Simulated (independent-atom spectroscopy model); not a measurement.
## YbMgPd: ion backscattering

Material: YbMgPd, density 7.665 g/cm³ (from a cell in the Crystallography Open Database). Calculated for a thin film: kinematic factor at the mean atomic weight, Rutherford cross section in the laboratory frame with L'Ecuyer screening, area = atoms × cross section. Energy loss, isotope splitting and nuclear resonances are left out, resolution is ideal, and atoms about as light as the ion give no peak.

Input settings:

```yaml
task: "rbs"
elements: ["Yb", "Mg", "Pd"]
counts: [1, 1, 1]
density: 7.665   # g/cm^3
ion: "He"
ion_energy: 2.3   # MeV
scattering_angle: 150   # deg
```

Conditions: 2.3 MeV ⁴He ions, scattering angle 150°.

```
energy (keV)  assignment  relative intensity  kinematic factor  cross section (b/sr)
        1237          Mg                 2.8            0.5376                 0.154
        1999          Pd                43.3            0.8690                  2.36
        2110          Yb               100.0            0.9173                  5.44
```
